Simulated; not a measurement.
In plane-wave PAW PBE, Li₃In₂ in the trigonal phase (R-3m; Li on 3a, Li on 6c, In on 6c) relaxes to a = 4.771 Å, c = 14.660 Å. Its formation energy from the elements is -0.31 eV/atom, with no fitted shifts.

Electronic character: metallic (no gap).

An equation-of-state fit gives a bulk modulus of 31.0 GPa.

The workflow started from an entry of the Crystallography Open Database (COD). Whether it is the stable phase at ambient conditions was not checked. Symmetry was held in the PBE relaxation; whether a distortion lowers the energy is not shown. Axis ratios of metals converge slowly with the k-mesh, so a and c are less sure than the volume. The references are the lowest solids computed at this level, not always the standard phases. Spin–orbit coupling is left out wherever it is not named.

Potentials: the later of the program's two PAW sets.
